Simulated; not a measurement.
Input:

Input:
```yaml
crystal:
  lattice:
    - [2.8984366608, 0.0, 0.0]
    - [-1.4492183304, 2.5101197795, 0.0]
    - [0.0, 0.0, 2.827222191]
  atoms:
    - { symbol: W, position: [0.0, 0.0, 0.0] }
    - { symbol: C, position: [0.6666666667, 0.3333333333, 0.5] }
kpoints:
  mp_grid: { grid: [16, 16, 14] }
  band_path:
    path:
      - [[0.0, 0.0, 0.0], [0.5, 0.0, 0.0], [0.3333333333, 0.3333333333, 0.0], [0.0, 0.0, 0.0], [0.0, 0.0, 0.5], [0.5, 0.0, 0.5], [0.3333333333, 0.3333333333, 0.5], [0.0, 0.0, 0.5]]  # Γ-M-K-Γ-A-L-H-A
      - [[0.5, 0.0, 0.5], [0.5, 0.0, 0.0]]  # L-M
      - [[0.3333333333, 0.3333333333, 0.5], [0.3333333333, 0.3333333333, 0.0]]  # H-K
    npoints: 12
basis: { xc_grid: 2 }
hamiltonian:
  xc: pbesol
  pseudopotentials: { kind: paw }
scf:
  n_extra_bands: 8
  convergence: { dr2_threshold: 0.0000000001 }
  occupations: { method: gaussian, width: 0.05 }
checkpoint: { write: metal.run }
output:
  forces: true
  stress: true
  eigenvalues: true
  cutoff_correction: 700 eV
  dos:
    e_range: [-15.0, 12.0]
    de: 0.05
    nscf_kmesh: { grid: [25, 25, 22] }
    projected: { site_lists: { cell: [C, W] } }
```

Output (shortened):

```
Pseudopotential: W, paw, valence charge 14
Pseudopotential: C, paw, valence charge 4
Functional definition: PBEsol
Crystal: 2 atoms, lattice volume = 20.569 Å³
Basis set: ecut = 420 eV, 405 PW (Γ), exchange–correlation on 40×40×40 points (8 copies of the dense FFT grid, shifted against one another)
Bands: 17, of which v1, the nominal top of the filled ones, is band 9 counted from 1 (8 counted from 0)
Symmetry: 12 space group operations
Space group: P-6m2 (ITA 187), of the structure as read, at distance tolerance 2.7e-5 Å
k-points: 240 of 3584 (time reversal used)
SCF iter   1: F=—  HF=-10503.734813 eV  |F-HF|=—  |Δ(HF+E_count)|=         —  Δρ=1.24e-2  dr2=2.71e-2  ethr=1.77e-3  ⟨swp⟩=5.7  Hψ=20653  notcnv=0  defer=269
preconditioner: auto → none
SCF iter   2: F=—  HF=-10503.732723 eV  |F-HF|=—  |Δ(HF+E_count)|=   2.09e-3  Δρ=8.10e-3  dr2=1.34e-2  ethr=1.50e-4  ⟨swp⟩=1.0  Hψ=6003  notcnv=0  defer=326
SCF iter   3: F=—  HF=-10503.730255 eV  |F-HF|=—  |Δ(HF+E_count)|=   2.47e-3  Δρ=9.55e-4  dr2=1.28e-4  ethr=7.45e-5  ⟨swp⟩=2.2  Hψ=5095  notcnv=0  defer=326
SCF iter   4: F=—  HF=-10503.730214 eV  |F-HF|=—  |Δ(HF+E_count)|=   4.17e-5  Δρ=1.80e-4  dr2=6.01e-6  ethr=7.08e-7  ⟨swp⟩=2.2  Hψ=4596  notcnv=0  defer=326
SCF iter   5: F=—  HF=-10503.730206 eV  |F-HF|=—  |Δ(HF+E_count)|=   7.70e-6  Δρ=2.69e-5  dr2=7.14e-8  ethr=3.34e-8  ⟨swp⟩=2.5  Hψ=5082  notcnv=0  defer=326
SCF iter   6: F=—  HF=-10503.730206 eV  |F-HF|=—  |Δ(HF+E_count)|=   3.30e-7  Δρ=2.57e-6  dr2=5.20e-10  ethr=3.96e-10  ⟨swp⟩=2.4  Hψ=5535  notcnv=0  defer=326
SCF iter   7: F=-10503.730206 eV  HF=-10503.730206 eV  |F-HF|=3.64e-11  |Δ(HF+E_count)|=  1.51e-10  Δρ=4.56e-7  dr2=4.21e-11  ethr=1.00e-12  ⟨swp⟩=9.5  Hψ=18019  notcnv=0
SCF 1 converged in 7 iterations: F = -10503.730206 eV  dr2 = 4.21e-11
NSCF: frozen V_eff on 111 k-points
NSCF: frozen V_eff on 780 k-points
SCF converged after 7 iterations
Free energy (F): -10503.730206 eV
Harris-Foulkes:  -10503.730206 eV  (|F-HF|=3.64e-11)
Internal energy: -10503.729811 eV  (E = F + TS)
E sigma→0 (E₀):  -10503.730008 eV
Entropy (-TS):   -0.000395 eV (-0.197 meV/atom)
Estimated correction to a cutoff of 700 eV: -0.004673 eV
Fermi energy:    20.604760 eV
--- Per-component energies (eV) ---
  E_band       = -57.055010
  E_kinetic    = 542.316541
  E_local      = -660.736099  (includes V_loc(G=0)·N_el)
  E_nonlocal   = 28.167493
  E_hartree    = 233.408695
  E_xc         = -314.678231
  E_vxc        = -300.240024  (∫ρ·V_xc dr)
  E_paw        = -8530.889653  (= ΣΔE_a)
  E_vpaw       = -133.380147  (= ΣTr[D̂ρ^β])
  E_aug_tail   = -0.000064  (compensation charges beyond the density's cutoff)
  E_ewald      = -1801.561386
  E_core_change = 0.242893  (= ΣΔE_core)
  E_smearing   = -0.000395  (= −TS)
  E_closure    = 0.000000  (closes the sum)
  Σ components = -10503.730206   (vs F -10503.730206, Δ=0.00e0)
  [band-id]    e_kinetic+e_local+e_nonlocal+2·e_hartree+e_vxc+e_vpaw+e_augmentation_tail = -57.054909   (vs E_band -57.055010, Δ=1.00e-4)
--- Forces (eV/Å), atoms counted from 1 ---
  atom   1  W      0.00000000     0.00000000     0.00000000
  atom   2  C      0.00000000     0.00000000     0.00000000
  max |Σ_I F_I| component: 5.92e-16 eV/Å
--- Stress (GPa, compression-positive) ---
       -0.012313       0.000000       0.000000
        0.000000      -0.012313       0.000000
        0.000000       0.000000      -0.021454
  P = ⅓ Tr σ = -0.0154 GPa (-0.154 kbar)
--- Band table (eV; the first three rows and the last of 240) ---
  k-point 0: bands = ["-53.2117", "-17.2278", "-17.1215", "-17.1215", "6.1572", "16.2669", "17.2689", "17.2689", "20.7671", "23.9123", "23.9123", "26.3392", "26.3392", "27.0982", "34.9887", "37.3777", "37.3777"]
  k-point 1: bands = ["-53.2095", "-17.2684", "-17.1181", "-17.1181", "6.2846", "16.2110", "17.3266", "17.3266", "20.7440", "23.4628", "23.4628", "26.6108", "26.6108", "27.1946", "35.2790", "37.3982", "37.3982"]
  k-point 2: bands = ["-53.2036", "-17.3807", "-17.1083", "-17.1083", "6.6550", "15.9624", "17.4938", "17.4938", "20.8206", "22.5755", "22.5755", "26.9230", "26.9230", "27.4599", "36.0301", "37.6823", "37.6823"]
  k-point 239: bands = ["-53.1012", "-17.8021", "-17.6621", "-17.5500", "9.6864", "13.3931", "15.1852", "19.0360", "19.9544", "25.1728", "27.1350", "28.1680", "29.9190", "30.8610", "32.0090", "34.2762", "36.4149"]
```

Cost: very roughly 23 core-seconds on shared cores.

The PBEsol relaxation kept the symmetry of its start. The run is not spin-polarised. Scalar-relativistic: spin–orbit coupling is off unless named, which matters more the heavier the elements.

Potentials: the later of the program's two PAW sets.

The program is a plane-wave DFT code.
